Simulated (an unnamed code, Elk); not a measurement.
## Core holes on Cs in CsH

```xyz
2
Lattice="0.0000 3.1880 3.1880 3.1880 0.0000 3.1880 3.1880 3.1880 0.0000" Properties=species:S:1:pos:R:3 pbc="T T T"
Cs    0.0000    0.0000    0.0000
H     3.1880    3.1880    3.1880
```

The cell is entry 9008622 of the Crystallography Open Database, unrelaxed.

All numbers are PBE results (scalar-relativistic) from Elk 11.2.3 (with local patches), with a Γ-centred 6×6×6 k mesh, Fermi–Dirac smearing of 0.027 eV, R·Kmax = 7, lmax = 8, sphere radii Cs 3.08, H 1.54 bohr, no spin polarisation. Methods: all-electron APW+lo with Dirac cores.

Spin–orbit coupling is left out of the bands (the Dirac cores keep it), which matters for the heavy atoms. The Elk basis is close to the shipped one, so empty levels can be off by a tenth of an eV or more.

Part or all of an electron is taken from a core state of atom 1 (Cs) and put into the lowest empty bands, so the cell stays neutral. The hole repeats at 4.5 Å and is shared by both spins, which makes its energy higher than that of a spin-polarised hole, most of all for deep s shells.

```
         hole  ground-state level below the valence top (eV)  ΔE per electron (eV)  level below the new Fermi level (eV)  valence charge drawn into the sphere (e)
0.50 in 3d5/2                                         696.40                709.58                                720.44                                         ?
1.00 in 3d5/2                                         696.40                720.43                                742.26                                     0.579
```

Give the missing entry: row "0.50 in 3d5/2", column "valence charge drawn into the sphere (e)".

0.275.

What does the unnamed code give on PAW files with a hole dataset, in the same cell and mesh (cutoff 420 eV, files made under PBE, valence without spin)?

3p 997.86 eV, 2p 5111.89 eV, 3d 725.37 eV. For p, d and f shells these are weighted means of the spin–orbit lines, which lie above the line of higher j. The two programs treat the hole's spin and the core's relativity in different ways, so their absolute values needn't agree.

Replace the atom by Ba (the equivalent core). How alike is the screening?

The sphere gains 0.587 e over the ground state, against 0.579 e of valence charge with the whole hole.

The f density of states in the atom's sphere (states/eV, from each run's Fermi level), which dipole absorption from the hole's shell reaches:

| E (eV) | ground state | whole hole | Z+1 |
| --- | --- | --- | --- |
| -1.0 | 0.007 | 0.000 | 0.000 |
| -0.5 | 0.001 | 0.005 | 0.004 |
| 0.0 | 0.000 | 0.015 | 0.011 |
| 0.5 | 0.000 | 0.023 | 0.016 |
| 1.0 | 0.000 | 0.035 | 0.023 |
| 1.5 | 0.000 | 0.024 | 0.012 |
| 2.0 | 0.000 | 0.080 | 0.039 |
| 2.5 | 0.004 | 0.130 | 0.051 |
| 3.0 | 0.009 | 0.342 | 0.096 |
| 3.5 | 0.009 | 0.646 | 0.139 |
| 4.0 | 0.016 | 1.438 | 0.118 |
| 4.5 | 0.011 | 6.400 | 0.191 |
| 5.0 | 0.026 | 12.890 | 0.481 |
| 5.5 | 0.028 | 3.016 | 1.508 |
| 6.0 | 0.038 | 0.292 | 4.290 |
| 6.5 | 0.073 | 0.348 | 11.227 |
| 7.0 | 0.059 | 0.241 | 4.863 |
| 7.5 | 0.051 | 0.188 | 0.819 |
| 8.0 | 0.060 | 0.152 | 0.639 |
| 8.5 | 0.060 | 0.181 | 0.413 |
| 9.0 | 0.173 | 0.213 | 0.377 |
| 9.5 | 0.264 | 0.229 | 0.374 |

Wall-clock times with 2 atoms in the input: unnamed code (2 runs), 1.9 to 3 s each. They ran on one thread of Arm Neoverse V2. The hosts were shared with other jobs. The unnamed code was a development build.
